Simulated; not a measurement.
Input:

Input:
```yaml
crystal:
  lattice:
    - [3.5422664097, 0.0, 0.0]
    - [-1.7711332049, 3.0676926978, 0.0]
    - [0.0, 0.0, 32.0]
  periodic: [true, true, false]
  atoms:
    - { symbol: Zr, position: [0.6666666667, 0.3333333333, 0.456543158] }
    - { symbol: S, position: [0.0, 0.0, 0.5] }
    - { symbol: Zr, position: [0.3333333333, 0.6666666667, 0.543456842] }
kpoints:
  mp_grid: { grid: [24, 24, 1] }
hamiltonian:
  xc: r2scan
  dispersion: d4
  pseudopotentials: { kind: paw }
scf:
  occupations: { method: gaussian, width: 0.05 }
checkpoint: { read: metal.run }
output: { write_density: true, elf: true, volumetric_format: npy }
```

Output (shortened):

```
Pseudopotential: Zr, paw, valence charge 12
Pseudopotential: S, paw, valence charge 6
Functional definition: r2SCAN
Crystal: 3 atoms, lattice volume = 347.731 Å³
Basis set: ecut = 500 eV, 8889 PW (Γ), exchange–correlation on 108×108×960 points (64 copies of the dense FFT grid, shifted against one another)
Bands: 23, of which v1, the nominal top of the filled ones, is band 15 counted from 1 (14 counted from 0)
Symmetry: 12 space group operations
Space group: P-3m1 (ITA 164), of the structure as read, at distance tolerance 7.0e-5 Å
k-points: 61 of 576
Stability of the state it starts from, as read at its close in the unpolarized treatment …
iter 1 solved again at ethr=7.71e-8 eV; its pass at ethr=3.10e-3 eV (dr2=2.31e-5 eV) is discarded
SCF iter   1: F=—  HF=-9297.066053 eV  |F-HF|=—  |Δ(HF+E_count)|=         —  Δρ=2.41e-7  dr2=2.60e-10  dr2_τ=4.01e-11  ethr=7.71e-8  ⟨swp⟩=6.7  Hψ=17158  notcnv=0
preconditioner: auto → LDOS
SCF iter   2: F=-9297.066052 eV  HF=-9297.066052 eV  |F-HF|=2.26e-10  |Δ(HF+E_count)|=   3.76e-7  Δρ=2.85e-7  dr2=6.71e-10  dr2_τ=5.59e-11  ethr=1.00e-12  ⟨swp⟩=14.3  Hψ=9023  notcnv=0
SCF 1 converged in 2 iterations: F = -9297.066052 eV  dr2 = 6.71e-10
SCF converged after 2 iterations
Free energy (F): -9297.066052 eV
Harris-Foulkes:  -9297.066052 eV  (|F-HF|=2.26e-10)
Internal energy: -9297.061543 eV  (E = F + TS)
E sigma→0 (E₀):  -9297.063798 eV
Entropy (-TS):   -0.004509 eV (-1.503 meV/atom)
Fermi energy:    -4.203099 eV
--- Per-component energies (eV) ---
  E_band       = -747.739239
  E_kinetic    = 776.112814
  E_local      = -49754.772646  (includes V_loc(G=0)·N_el)
  E_nonlocal   = 187.030387
  E_hartree    = 24349.431851
  E_xc         = -403.315572
  E_vxc        = -517.254349  (∫ρ·V_xc dr)
  E_paw        = -6551.744536  (= ΣΔE_a)
  E_vpaw       = -167.248657  (= ΣTr[D̂ρ^β])
  E_aug_tail   = 0.000021  (compensation charges beyond the density's cutoff)
  E_vtau       = 29.533461  (kinetic-family band-sum trace: ∫τ·v_τ [+ j·A + Jᵃ·Aᵃ] dr)
  E_ewald      = 22100.801666
  E_disp       = -0.166278  (pairwise vdW)
  E_core_change = -0.439250  (= ΣΔE_core)
  E_smearing   = -0.004509  (= −TS)
  E_closure    =  0.000000  (closes the sum)
  Σ components = -9297.066052   (vs F -9297.066052, Δ=0.00e0)
  [band-id]    e_kinetic+e_local+e_nonlocal+2·e_hartree+e_vxc+e_vpaw+e_augmentation_tail+e_vtau = -747.735267   (vs E_band -747.739239, Δ=3.97e-3)
--- Band table (eV; the first three rows and the last of 61) ---
  k-point 0: bands = ["-55.3346", "-55.2960", "-33.0931", "-32.6974", "-32.5046", "-32.5046", "-32.4705", "-32.4705", "-20.1802", "-11.4792", "-9.7878", "-9.7878", "-5.8840", "-4.4898", "-4.4527", "-4.3861", "-4.3861", "-3.5923", "-3.5923", "-2.1169", …
  k-point 1: bands = ["-55.3339", "-55.2956", "-33.0910", "-32.6980", "-32.5111", "-32.5071", "-32.4762", "-32.4709", "-20.1704", "-11.4528", "-9.8379", "-9.7895", "-5.8566", "-4.5488", "-4.4553", "-4.4316", "-4.3535", "-3.5877", "-3.5383", "-2.0071", …
  k-point 2: bands = ["-55.3318", "-55.2944", "-33.0850", "-32.6999", "-32.5301", "-32.5139", "-32.4929", "-32.4725", "-20.1416", "-11.3757", "-9.9774", "-9.7950", "-5.7844", "-4.7216", "-4.6412", "-4.3229", "-4.2571", "-3.5677", "-3.3918", "-2.0247", …
  k-point 60: bands = ["-55.2783", "-55.2783", "-32.8855", "-32.8675", "-32.8675", "-32.6938", "-32.6495", "-32.6495", "-19.5963", "-11.0214", "-11.0214", "-10.0841", "-4.8327", "-4.8327", "-4.7932", "-3.4474", "-2.5047", "-2.5047", "-1.3568", "-1.3568", …
  the weakly bound empty levels are not read free of the cell's end (no_gap_told)
```

Cost: roughly 50 core-seconds on shared cores.

The layer was typed in or built on a layer type; whether it exists free-standing was not checked. The r²SCAN+D4 relaxation kept the symmetry of its start; its stability against distortions is not shown here. No spin polarisation was allowed. Spin–orbit coupling is left out wherever it is not named.

Potentials: the later of the program's two PAW sets.

The program is a plane-wave DFT code.
